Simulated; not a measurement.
A starting guess for NbP:

```
CELL_PARAMETERS angstrom
      5.65946     0.00000     0.00000
     -2.82973     4.90124     0.00000
      0.00000     0.00000     4.56670
ATOMIC_POSITIONS crystal
  Nb 0.50000 0.00000 0.00000
  Nb 0.50000 0.50000 0.00000
  Nb 0.00000 0.50000 0.00000
  P  0.00000 0.00000 0.00000
  P  0.33333 0.66667 0.50000
  P  0.66667 0.33333 0.50000
```

Q: What pressure does DFT-r²SCAN with PAW potentials find here?

A: -17.4 GPa.

Q: Cell and atoms are relaxed under the start's symmetry. What changes?

A: The volume shrinks by 14.9 % and the energy changes by -293 meV/atom; space group P6/mmm. Structure at the end of this first relaxation, on a coarse k-mesh:
```
CELL_PARAMETERS angstrom
      5.58055     0.00000     0.00000
     -2.79027     4.83289     0.00000
      0.00000     0.00000     3.99550
ATOMIC_POSITIONS crystal
  Nb 0.50000 0.00000 0.00000
  Nb 0.50000 0.50000 0.00000
  Nb 0.00000 0.50000 0.00000
  P  0.00000 0.00000 0.00000
  P  0.33333 0.66667 0.50000
  P  0.66667 0.33333 0.50000
```

The cell is a constructed one: a structure type filled with these elements; neither database checked (COD, Materials Project) lists it. COD files the formula under space group No. 141, so this cell is another polymorph or a model. Whether it is the stable phase at ambient conditions was not checked. The r²SCAN relaxation kept the symmetry of its start; its stability against distortions is not shown here. The run is not spin-polarised.

Potentials: the later of the program's two PAW sets.
